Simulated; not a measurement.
BaTiO$_{3}$:
```xyz
5
Lattice="3.9263 0.0000 0.0000 0.0000 3.9263 0.0000 0.0000 0.0000 3.9744" Properties=species:S:1:pos:R:3 pbc="T T T"
Ti     1.9632     1.9632     1.7531
Ba     0.0000     0.0000     3.6912
O      1.9632     1.9632     3.6069
O      1.9632     0.0000     1.6467
O      0.0000     1.9632     1.6467
```

Cartesian axes are those of the cell as given.

Give the high-frequency dielectric tensor and the Born effective charge tensors of the independent atoms from DFPT, the unnamed program at the LDA level (PAW).


ε∞:
```
6.55  0.00  0.00
0.00  6.55  0.00
0.00  0.00  6.03
```
Z* of atom 1 (Ti), rows: field, columns: displacement, in e:
```
7.14  0.00  0.00
0.00  7.14  0.00
0.00  0.00  6.24
```
Z* of atom 2 (Ba), rows: field, columns: displacement, in e:
```
2.77  0.00  0.00
0.00  2.77  0.00
0.00  0.00  2.83
```
Z* of atom 3 (O), rows: field, columns: displacement, in e:
```
-2.09   0.00   0.00
 0.00  -2.09   0.00
 0.00   0.00  -5.01
```
Z* of atom 4 (O), rows: field, columns: displacement, in e:
```
-2.17   0.00   0.00
 0.00  -5.65   0.00
 0.00   0.00  -2.03
```


Space group P4mm. Symmetry was held in the LDA relaxation. At this level the phase is dynamically unstable (imaginary phonons). No spin polarisation was allowed. Spin–orbit coupling is left out wherever it is not named.

Potentials: the later of the program's two PAW sets.
